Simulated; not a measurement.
PbO2 (rutile), relaxed and computed with several functionals (plane waves, PAW). Much of their spread follows the volume that each gives.

| functional | V (Å³/atom) | highest Γ mode, no LO–TO term (cm⁻¹) |
|---|---|---|
| PBE | 14.82 | 578 |
| LDA | 13.76 | 638 |
| r²SCAN | 14.10 | 639 |
| PBEsol | 14.20 | ? |

Question: Fit a straight line to ln ω against ln V and predict the withheld value.

Answer: Least squares on the 3 shown rows: ln ω = -1.43 × ln V + (10.222), with a scatter of 2 %. For PBEsol this gives 619. The run itself gave 612, within the scatter.

All cells were relaxed under the symmetry of their starts (and spin orders); stability against distortions was not tested throughout. Scalar-relativistic: spin–orbit coupling is off unless named, which matters more the heavier the elements.

Potentials: the later of the program's two PAW sets.

The program is a plane-wave DFT code.
